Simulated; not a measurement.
ZnGeN₂ in space group Pna2_1 (No. 33; N on 4a, Zn on 4a, Ge on 4a, N on 4a) at seven volumes, plane-wave PAW PBEsol, shape and atoms relaxed at each. One row is withheld.

```
V (Å³/atom)  P (GPa)  gap on the k-mesh (eV)
-----------  -------  ----------------------
10.297             ?                       ?
10.637         12.80                    2.17
10.976          5.88                    1.99
11.316          0.00                    1.81
11.655         -4.98                    1.64
11.995         -9.19                    1.48
12.334        -12.76                    1.32
```

**Question.** Fit the shown pressures and predict the withheld one.

**Answer.** Third-order Birch–Murnaghan: P = (3/2)B₀(x^(7/2) − x^(5/2))[1 + (3/4)(B′ − 4)(x − 1)] with x = (V₀/V)^(2/3). Least squares on the six rows gives V₀ = 11.316 Å³/atom, B₀ = 179.9 GPa, B′ = 4.53. At V = 10.297, x = 1.0649 and P = 21.04 GPa. The run itself gave 20.97 GPa.

**Question.** Do the same for the gap.

**Answer.** A parabola in y = ln(V/V₀) gives E_g = 1.81 + (-5.8)y + (1)y² eV; at y = -0.0944 that is 2.36 eV. The run gave 2.35 eV.

The PBEsol relaxation kept the symmetry of its start. Spin–orbit coupling is left out wherever it is not named.

Potentials: the later of the program's two PAW sets.
